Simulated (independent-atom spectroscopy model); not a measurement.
Calculated thin-foil intensities (RBEB ionisation, xraylib yields and rates) for an ideal detector. Only a fixed set of main lines is modelled (Kα, Kβ; from Sc Lℓ, Lη, Lα, Lβ1-4,6,15, Lγ1-3; from Gd Mα and Mβ, which are rough), and Siegbahn partners within 80 eV are merged at their weighted mean. Lines under 0.5 % are left out. Conditions: 200 keV beam, spectrum up to 20 keV.

Q: Every element of the compound shows at least one peak. Which elements are present, and in what ratio?

| energy (keV) | relative intensity |
| --- | --- |
| 0.277 | 18.8 |
| 0.395 | 9.0 |
| 0.401 | 3.2 |
| 0.452 | 22.1 |
| 0.458 | 8.2 |
| 0.529 | 3.0 |
| 1.037 | 2.4 |
| 1.068 | 0.91 |
| 1.188 | 48.7 |
| 1.219 | 20.6 |
| 1.291 | 2.7 |
| 4.509 | 100.0 |
| 4.932 | 13.0 |
| 9.876 | 40.9 |
| 10.980 | 5.9 |

In this model the signal per atom, relative to the largest, is 0.377 for the peak at 0.277, 1.00 for the peak at 4.509, 0.973 for the peak at 1.188.

A: Ti₂GeC. Assignments: 0.277 C Kα1,2, 0.395 Ti Lℓ, 0.401 Ti Lη, 0.452 Ti Lα1,2, 0.458 Ti Lβ1, 0.529 Ti Lβ3,4, 1.037 Ge Lℓ, 1.068 Ge Lη, 1.188 Ge Lα1,2, 1.219 Ge Lβ1, 1.291 Ge Lβ3,4, 4.509 Ti Kα1,2, 4.932 Ti Kβ1,3, 9.876 Ge Kα1,2, 10.980 Ge Kβ1,3. Intensity over signal per atom gives C 18.8/0.377 ≈ 50, Ti 100.0/1.00 ≈ 100, Ge 48.7/0.973 ≈ 50, in the ratio 1 : 2 : 1.
